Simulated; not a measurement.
## Property card for FeBiO$_{3}$

FeBiO$_{3}$:
```yaml
crystal:
  lattice:
    - [2.77191, 1.60036, 4.54887]
    - [-2.77191, 1.60036, 4.54887]
    - [0.00000, -3.20073, 4.54887]
  atoms:
    - { symbol: Bi, position: [0.99766, 0.99766, 0.99766] }
    - { symbol: Bi, position: [0.49766, 0.49766, 0.49766] }
    - { symbol: Fe, position: [0.22440, 0.22440, 0.22440] }
    - { symbol: Fe, position: [0.72440, 0.72440, 0.72440] }
    - { symbol: O, position: [0.39068, 0.53522, 0.93716] }
    - { symbol: O, position: [0.93716, 0.39068, 0.53522] }
    - { symbol: O, position: [0.53522, 0.93716, 0.39068] }
    - { symbol: O, position: [0.43715, 0.03522, 0.89067] }
    - { symbol: O, position: [0.03522, 0.89067, 0.43715] }
    - { symbol: O, position: [0.89067, 0.43715, 0.03522] }
```
The run is spin-polarised; directions of the spins, atom by atom: 0 0 ↓ ↑ 0 0 0 0 0 0.

Space group R3c (No. 161); conventional cell a = 5.5438 Å, b = 5.5438 Å, c = 13.6466 Å, α = 90.00°, β = 90.00°, γ = 120.00°.

Method: PBEsol in a plane-wave PAW code. Structure relaxed to zero pressure with the same functional. Other levels are named where they apply.

**Cell and energy**

Volume per atom: 12.11 Å³
Density: 8.58 g/cm³
Formation energy from the elements (no fitted shifts): -1.24 eV/atom

**Electronic structure**

* **Band gap**: 0.85 eV (smallest direct gap 0.86 eV)
* **Valence-band maximum**: on the Γ–T line, 79 % of the way from Γ
* **Conduction-band minimum**: at T
* **Electron effective mass**: 3.8 mₑ (isotropic)

**Magnetism**

Magnetic order: antiferromagnetic
Net moment: 0.00 μB per atom

**Mechanics**

* **Bulk modulus (Birch–Murnaghan fit)**: 105 GPa
* **Pressure derivative B′**: 5.8
* **Mechanical stability**: stable (all eigenvalues of C positive)
* **Hill bulk and shear moduli**: 115 and 37.0 GPa
* **Young's modulus**: 100 GPa
* **Poisson's ratio**: 0.36
* **Debye temperature from the elastic constants**: 303 K

**Dielectric response**

- Electronic dielectric constant ε∞ (DFPT): 14.5 (xx = yy), 11.9 (zz)
- Born charges (a third of the trace): Bi +4.84, Fe +4.17, O -3.00 e

The measured cell (COD 4501315, doi:10.1021/cg201068m; 296 K, pressure taken as ambient) has 12.36 Å³ per atom; the computed volume differs by -2.1 %, which includes thermal expansion and zero-point motion.

The PBEsol relaxation kept the symmetry of its start, as lowered by the spin order. Magnetic state: antiferromagnetic, chosen from 2 collinear starts compared on coarse meshes (ties went to the first, and starts can fall back to one state), not a proven ground state. Textbook magnetic order: antiferromagnetic. No Hubbard U is applied. Point labels and valley counts follow the cell and symmetry of the run, lower than the named group. The references are the lowest solids computed at this level, not always the standard phases (solids in place of the gases). Spin–orbit coupling is left out wherever it is not named.

Potentials: the later of the program's two PAW sets.
